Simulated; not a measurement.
## BaScO₂F (P4/mmm), one atom moved along a line

Level of theory: DFT PBE, scalar-relativistic, plane waves, PAW. Settings: plane waves to 420 eV, k-mesh 6×6×6 (Γ-centred), Gaussian smearing 0.05 eV. No spin polarisation. Energies are free energies at this smearing, counted from the undisturbed cell; pressure is positive in compression.

The starting cell (relaxed at this level; it needn't be the usual structure):

```xyz
5
Lattice="4.1924 0.0000 0.0000 0.0000 4.1924 0.0000 0.0000 0.0000 4.1956" Properties=species:S:1:pos:R:3 pbc="T T T"
Ba    2.0962    2.0962    2.0978
Sc    0.0000    0.0000    0.0000
O     2.0962    0.0000    0.0000
O     0.0000    2.0962    0.0000
F     0.0000    0.0000    2.0978
```

Atom 3 (O) is moved by x along the Cartesian unit vector (0.000, 0.000, 1.000); the cell and all other atoms stay fixed.

(x (Å), ΔE (meV/cell)): (-0.1000, 6.8), (-0.0333, 0.7), (0.0000, 0.0), (0.0167, 0.2), (0.0500, 1.7), (0.0667, 3.0), (0.0833, 4.7)

By symmetry 0.1000 repeats -0.1000, -0.0667 repeats 0.0667, 0.0333 repeats -0.0333 in energy, with the opposite slope along the path.

Cost: 7 runs of about 0.67 core-minutes in all, on Intel Xeon 6975P-C (Granite Rapids) (shared hosts).